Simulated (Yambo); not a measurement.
Yambo run on a free-standing CdI₂ monolayer (symmetry P-3m1, slab cell 16.4 Å high). The wavefunctions are PBEsol (pw.x of Quantum ESPRESSO, ONCV potentials, without SOC) ones on a 6×6×1 mesh (17 occupied bands); a = b = 4.221 Å, c = 16.400 Å, α = β = 90.00°, γ = 120.00°.

Yambo input:

```
rim_cut
gw0
dyson
el_el_corr
HF_and_locXC
ppa
em1d
rim_w
RandQpts= 1000000
RandGvec= 2 Ry
CUTGeo= "slab z"
EXXRLvcs= 102 Ry
VXCRLvcs= 408 Ry
Chimod= "HARTREE"
% BndsRnXp
 5 | 126 |
%
NGsBlkXp= 6 Ry
% LongDrXp
 1.0 | 1.0 | 0.0 |
%
RandGvecW= 786 mRy
PPAPntXp= 27.2114 eV
% GbndRnge
 1 | 49 |
%
GTermKind= "none"
DysSolver= "n"
ExtendOut
% QPkrange
 1 | 1 | 17 | 17 |
 4 | 4 | 17 | 18 |
%
```

k points by index: 1 = Γ, 4 = M.

Resulting energies as the program prints them:

```
#    K-point    Band    Eo [eV]    E [eV]    E-Eo [eV]    Vxc [eV]    Vnlxc [eV]    Sc|Eo [eV]    Sc|E [eV]    dSc/dw|Eo [eV]    Re(Z)    Im(Z)
#
    1    17    0.000000    -0.371059    -0.371059    -12.47312    -15.16957    2.233932    2.325387    -6.703745    0.802333    -0.002007
    4    17    -0.211286    -0.648170    -0.436884    -12.24445    -15.05927    2.268929    2.377940    -6.786975    0.800368    -0.002067
    4    18    2.460967    4.111777    1.650810    -10.97551    -7.153338    -1.820957    -2.171360    -5.775381    0.824915    -0.001748
```
(The two width columns are left out.) Convergence of these settings isn't established.

Geometry relaxed with PBEsol.

This is a model layer cut from the bulk structure; whether it is stable on its own was not checked.
